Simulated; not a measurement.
A starting guess for MoS2:

```xyz
6
Lattice="3.1690 0.0000 0.0000 -1.5845 2.7444 0.0000 0.0000 0.0000 12.3240" Properties=species:S:1:pos:R:3 pbc="T T T"
Mo     0.0000     1.8296     3.0810
Mo     1.5845     0.9148     9.2430
S      0.0000     1.8296     7.6779
S      1.5845     0.9148     1.5159
S      0.0000     1.8296    10.8081
S      1.5845     0.9148     4.6461
```

What pressure and largest force component does DFT-PBE+D3(BJ) with PAW potentials find here?

-1.9 GPa and 0.06 eV/Å.

Cell and atoms are relaxed under the start's symmetry. What changes?

The volume shrinks by 3.1 % and the energy changes by -3 meV/atom; space group P6_3/mmc. Structure at the end of this first relaxation, on a coarse k-mesh:
```xyz
6
Lattice="3.1492 0.0000 0.0000 -1.5746 2.7272 0.0000 0.0000 0.0000 12.0913" Properties=species:S:1:pos:R:3 pbc="T T T"
Mo     0.0000     1.8182     3.0228
Mo     1.5746     0.9091     9.0685
S      0.0000     1.8182     7.5027
S      1.5746     0.9091     1.4570
S      0.0000     1.8182    10.6342
S      1.5746     0.9091     4.5886
```

The cell was relaxed with PBE+D3(BJ) under the symmetry of its start; phonons on a q-mesh show no instability. The run is not spin-polarised.

Potentials: the later of the program's two PAW sets.
